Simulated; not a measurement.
Polymorphs of TiPbO3, each relaxed with the unnamed program at the r²SCAN level (PAW):

A: cubic perovskite (Pm-3m)
a = b = c = 3.9356 Å, α = β = γ = 90.00°

```tsv
atom	site	symmetry	x	y	z
Ti	1b	m-3m	0.5000	0.5000	0.5000
Pb	1a	m-3m	0.0000	0.0000	0.0000
O	3c	4/mm.m	0.0000	0.5000	0.5000
```

B: P4mm
a = b = 3.843 Å, c = 4.485 Å, α = β = γ = 90.00°

| atom | site | symmetry | x | y | z |
|---|---|---|---|---|---|
| Ti | 1b | 4mm | 0.5000 | 0.5000 | 0.5919 |
| Pb | 1a | 4mm | 0.0000 | 0.0000 | 0.1404 |
| O | 2c | 2mm. | 0.0000 | 0.5000 | 0.4889 |
| O | 1b | 4mm | 0.5000 | 0.5000 | 0.9801 |

Q: Put the candidates in order of energy per atom at 0 K, lowest first, for r²SCAN.

A: B (+0 meV/atom), A (+30 meV/atom)

Q: Give each one's gap.

A: A 1.93 eV; B 2.16 eV.

Not the usual ambient phase: A. Relaxed far from the usual cell of the phase: B. Unstable at this level: A. All cells were relaxed under the symmetry of their starts (and spin orders); stability against distortions was not tested throughout. Rows with no word on spin ran without spin polarisation. Spin–orbit coupling is left out wherever it is not named.

Energies hold the estimated change up to a 700 eV cutoff; steps of a few meV lie near the error of the meshes.

Potentials: the earlier of the program's two PAW sets.
